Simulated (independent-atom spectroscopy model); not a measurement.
Calculated with the Sherman equation for a thick sample under monochromatic light: primary fluorescence only, ideal detector. Only a fixed set of main lines is modelled (Kα, Kβ; from Sc Lℓ, Lη, Lα, Lβ1-4,6,15, Lγ1-3; from Gd Mα and Mβ, which are rough), and Siegbahn partners within 80 eV are merged at their weighted mean. Lines under 1 keV or 0.3 % are left out. Conditions: 12 keV photons, incidence 45°, take-off 45° from the surface.

Q: Which composition gives this spectrum?

```
energy (keV)  relative intensity
       2.307                 1.1
       2.996                 2.3
       3.147                 1.7
       3.313                 2.6
       8.041               100.0
       8.905                15.8
```

A. K₂ThCu₂S₄
B. K₂Th₂Cu₂S₅
C. K₃Th₂Cu₃S₇
D. KThCuS₃

A: A. Assignments: 2.307 S Kα1,2, 2.996 Th Mα1,2, 3.147 Th Mβ, 3.313 K Kα1,2, 8.041 Cu Kα1,2, 8.905 Cu Kβ1,3. In a thick sample the intensity ratios also depend on absorption in the matrix, so the composition follows only by matching a full calculation.
